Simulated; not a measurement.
CoCl₂:
```xyz
3
Lattice="1.7674 1.0204 5.7839 -1.7674 1.0204 5.7839 0.0000 -2.0408 5.7839" Properties=species:S:1:pos:R:3 pbc="T T T"
Co     0.0000     0.0000     0.0000
Cl     0.0000     0.0000    12.8888
Cl     0.0000     0.0000     4.4629
```
The run is spin-polarised; directions of the spins, atom by atom: ↑ 0 0.

Relaxed with r²SCAN+D4. Special points in fractions of this cell's reciprocal vectors: Γ (0.000, 0.000, 0.000); T (0.500, 0.500, 0.500); H2 (0.813, 0.187, 0.500); H0 (0.500, -0.187, 0.187); L (0.500, 0.000, 0.000); S0 (0.344, -0.344, 0.000); S2 (0.656, 0.000, 0.344); F (0.500, 0.000, 0.500).

Task: List the band energies nearest the valence-band maximum at these points for r²SCAN+D4 (plane waves, PAW).

Result: In eV from the valence-band maximum; about four levels below and three above (degenerate sets whole), none deeper than 8.9 eV; points with the same levels are listed once.

| k | below | above |
|---|---|---|
| Γ ↑ | -1.76 -1.76 -1.53 -0.39 -0.39 | 4.95 6.38 9.45 9.45 |
| T ↑ | -1.84 -1.84 -0.32 -0.32 | 6.12 6.59 9.71 9.71 |
| H2 ↑ | -1.75 -1.66 -0.90 -0.78 | 6.67 8.27 9.24 |
| L ↑ | -2.11 -1.87 -0.93 -0.47 | 6.09 7.56 9.43 |
| S0 ↑ | -1.72 -1.68 -0.89 -0.80 | 6.68 8.49 9.20 |
| F ↑ | -2.10 -1.92 -0.50 -0.32 | 5.31 6.92 8.46 |
| Γ ↓ | -1.54 -1.54 -1.28 -0.72 -0.72 | 1.64 2.93 2.93 |
| T ↓ | -1.62 -1.62 -0.72 -0.72 | 1.64 2.96 2.96 |
| H2 ↓ | -2.56 -2.47 -0.12 -0.08 | 1.53 2.69 2.70 |
| L ↓ | -2.78 -2.73 -0.50 -0.02 | 1.63 2.67 2.92 |
| S0 ↓ | -2.55 -2.51 -0.12 -0.07 | 1.53 2.69 2.70 |
| F ↓ | -2.49 -2.34 -0.57 0.00 | 1.60 2.76 3.06 |

Space group R-3m. The workflow started from a Materials Project entry (that database holds measured and hypothetical structures alike); the Crystallography Open Database files this formula in space group No. 166, but the cells were not matched. Its standing as an ambient phase is unchecked. The r²SCAN+D4 relaxation kept the symmetry of its start; whether a distortion lowers the energy is not shown. Spin order of the final state: ferromagnetic, chosen from 4 collinear starts compared on coarse meshes (ties went to the first, and starts can fall back to one state), not a proven ground state. Other orbital occupations within this spin state were not tried. No Hubbard U is applied.

Potentials: the earlier of the program's two PAW sets. The files were generated under PBE; for other functionals the program regenerates the frozen cores, and for LDA and PBEsol the local potential too.
